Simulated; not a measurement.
TaN (P-62m), relaxed with LDA (plane waves, PAW): a = 5.1496 Å, b = 5.1496 Å, c = 2.8743 Å, α = 90.00°, β = 90.00°, γ = 120.00°.

| Property | Value |
|---|---|
| ΔH_f (eV/atom) | -1.51 |
| B₀ by P(V) fit (GPa) | 344 |
| highest Γ mode, no LO–TO term (cm⁻¹) | 719 |

**Question.** The same phase is relaxed and computed with r²SCAN in the same code. What are the cell and these values now?

**Answer.** a = b = 5.2017 Å, c = 2.9083 Å, α = β = 90.00°, γ = 120.00°.

ΔH_f (eV/atom): -1.35
B₀ by P(V) fit (GPa): 325
highest Γ mode, no LO–TO term (cm⁻¹): 696

All cells were relaxed under the symmetry of their starts (and spin orders); stability against distortions was not tested throughout. Rows with no word on spin ran without spin polarisation. Spin–orbit coupling is left out wherever it is not named.

Potentials: the earlier of the program's two PAW sets. The files were generated under PBE; for other functionals the program regenerates the frozen cores, and for LDA and PBEsol the local potential too.

The program is a plane-wave DFT code.

Formation energies count from the lowest solids of the elements computed at the same level, not from gases.
